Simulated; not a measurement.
### Question
Each is relaxed and computed with plane-wave PAW r²SCAN. Which is the only one with a gap?
(A) SiGe, NiAs type
(B) NaCl, NiAs type
(C) InP, NiAs type
(D) GaSb, NiAs type

### Answer
B, NaCl, NiAs type. NaCl: gap 5.24 eV; InP: metal; SiGe: metal; GaSb: metal. Constructed cells (a structure type filled with these elements, in neither database checked): SiGe, NiAs type. Typed or built starts, not in the databases checked: InP, NiAs type; GaSb, NiAs type. Not the usual ambient phase: NaCl, NiAs type; InP, NiAs type; GaSb, NiAs type. All cells were relaxed under the symmetry of their starts (and spin orders); stability against distortions was not tested throughout. Scalar-relativistic: spin–orbit coupling is off unless named, which matters more the heavier the elements.

Potentials: the earlier of the program's two PAW sets.
